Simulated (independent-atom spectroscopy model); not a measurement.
Calculated by the mixture rule from the Elam, Ravel and Sieber tables (narrow beam). Densities come from database cells, mostly DFT-relaxed, and some compounds are hypothetical. Photon energy 30 keV.

**Question.** Order these materials by μ/ρ (cm²/g), smallest first.
A. Ca₂ThSi₈O₂₀ (3.299 g/cm³)
B. ThCo₂Ge₂ (9.866 g/cm³)
C. Rb₇Th₂P₆Se₂₁ (4.033 g/cm³)
D. Th₂FeB₁₀ (7.898 g/cm³)

**Answer.** A (11.44), C (19.57), B (24.44), D (29.52).
